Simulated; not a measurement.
LaAt (space group P6_3/mmc, from a cell of LaI)

Computed with an electronic-structure code (plane waves, PAW, 600 eV cutoff): PBEsol, scalar-relativistic, no spin polarisation, 10×10×4 k-mesh, Gaussian smearing of 0.05 eV. The datasets are the program's generated set soft_2.

```
La At
1.0
     3.96623    0.00000    0.00000
    -1.98311    3.43485    0.00000
     0.00000    0.00000    9.89729
La At
2 2
Direct
  0.00000 0.00000 0.00000
  0.00000 0.00000 0.50000
  0.33333 0.66667 0.25000
  0.66667 0.33333 0.75000
```

The structure was built from a prototype; whether the compound forms in it isn't claimed.

The run above is the reference. The same cell was run again with other input settings; several of them aren't fit for production, so the rows show the settings' effect and aren't properties of the material.

| keys changed | outcome | ΔE (meV/atom) | P (GPa) | gap on the mesh (eV) | cell moment (μB) | largest force component (eV/Å) | SCF iterations | rough core-seconds | new warnings |
| --- | --- | --- | --- | --- | --- | --- | --- | --- | --- |
| none (reference) | converged | 0.0 | 0.0 | metal | – | 0.000 | – | – | – |
| scf.eigensolver.kind: "davidson"; basis.precision: "f64" | converged | 0.0 | 0.0 | metal | – | 0.000 | 10 | 60 | – |
| scf.n_extra_bands: 8 | converged | 0.0 | 0.0 | metal | – | 0.000 | 10 | 40 | – |

ΔE is the energy with the smearing extrapolated to zero. It is left out where the change alters the Hamiltonian or the spin treatment. The varied runs start from atomic densities (corrected by the program's trained start where that serves), with the default search for lower states unless a row changes it.

What happens with these changes: basis.ecutwfc: 600 → "36.7 Ry"?

outcome converged, ΔE (meV/atom) 30.1, P (GPa) 0.0, gap on the mesh (eV) metal, largest force component (eV/Å) 0.000, SCF iterations 10, rough core-seconds 30.

Of the reference: For elements this heavy, spin–orbit coupling would shift levels and gaps; it isn't included here. The cutoff lies a little under the one recommended for one of the datasets.
